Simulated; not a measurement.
The relaxed structure here is a generated cell of TiB2: the first start was made by placing the elements on the sites of a structure type, and the end was not matched to a known phase here, so it may be hypothetical. Known forms of TiB2 include space group No. 191.

One stationary structure of TiB2. Space group P2₁/c (No. 14). Calculation: PBEsol (plane waves to 420 eV, PAW, scalar-relativistic).

```cif
data_B8Ti4
_chemical_formula_sum 'B8 Ti4'
_space_group_name_H-M_alt 'P 1'
_space_group_IT_number 1
_cell_length_a 4.35014
_cell_length_b 4.38311
_cell_length_c 5.73504
_cell_angle_alpha 90.000
_cell_angle_beta 112.100
_cell_angle_gamma 90.000
loop_
_space_group_symop_operation_xyz
  'x, y, z'
loop_
_atom_site_label
_atom_site_type_symbol
_atom_site_fract_x
_atom_site_fract_y
_atom_site_fract_z
_atom_site_occupancy
B1 B 0.36771 0.87949 0.78176 1
B2 B 0.75829 0.37003 0.46812 1
B3 B 0.24171 0.87003 0.03188 1
B4 B 0.63229 0.37949 0.71824 1
B5 B 0.63229 0.12051 0.21824 1
B6 B 0.24171 0.62997 0.53188 1
B7 B 0.75829 0.12997 0.96812 1
B8 B 0.36771 0.62051 0.28176 1
Ti1 Ti 0.19764 0.37000 0.87750 1
Ti2 Ti 0.80236 0.87000 0.62250 1
Ti3 Ti 0.80236 0.63000 0.12250 1
Ti4 Ti 0.19764 0.13000 0.37750 1
```

```yaml
volume_per_atom: 8.44 Å³
band_gap: zero (metallic)
Density of states at the Fermi level: about 0.13 states/eV/atom (0.05 eV Fermi–Dirac broadening, 12×11×9 k-mesh)
shortest_distances: B–B 1.72 Å; B–Ti 2.28 Å; Ti–Ti 2.72 Å
k-mesh: 12×11×9
```

Band energies at high-symmetry points (eV from the Fermi level; labels of this space group; no spin-orbit coupling), from −5 eV up to 2.8 eV:

| point | energies |
|---|---|
| Γ | -4.84 -4.57 -4.07 -3.89 -3.57 -3.32 -2.57 -2.17 -1.65 -1.60 -0.99 0.86 1.69 2.25 2.31 2.60 2.76 |
| Z | -4.77 -4.77 -3.82 -3.82 -1.64 -1.64 -1.21 -1.21 -0.62 -0.62 0.41 0.41 1.12 1.12 1.14 1.14 2.65 2.65 |
| D | -4.44 -4.44 -3.72 -3.72 -2.71 -2.71 -1.78 -1.78 -1.24 -1.24 1.30 1.30 2.00 2.00 2.50 2.50 2.65 2.65 |
| B | -4.48 -4.48 -3.39 -3.39 -2.99 -2.99 -2.01 -2.01 -1.11 -1.11 2.11 2.11 2.32 2.32 2.55 2.55 |
| A | -4.36 -4.36 -3.94 -3.94 -2.70 -2.70 -1.62 -1.62 -0.65 -0.65 0.41 0.41 1.32 1.32 2.52 2.52 2.77 2.77 |
| E | -4.69 -4.69 -2.51 -2.51 -2.31 -2.31 -1.19 -1.19 -0.92 -0.92 0.84 0.84 1.10 1.10 1.69 1.69 1.71 1.71 |
| C2 | -4.88 -4.88 -4.06 -4.06 -2.70 -2.70 -1.94 -1.94 -0.94 -0.94 -0.56 -0.56 0.34 0.34 1.27 1.27 1.40 1.40 2.54 2.54 |
| Y2 | -4.47 -3.77 -2.69 -2.18 -2.09 -1.70 -1.18 -0.83 -0.08 0.93 0.93 1.07 1.48 1.54 2.06 2.37 |

No spin polarisation in the result.

The run could not lose the symmetry of its start, so the end can be a saddle point.

It was reached from a disturbed copy of a C2/c (No. 15) cell, against which it lies -0.31 eV/atom.
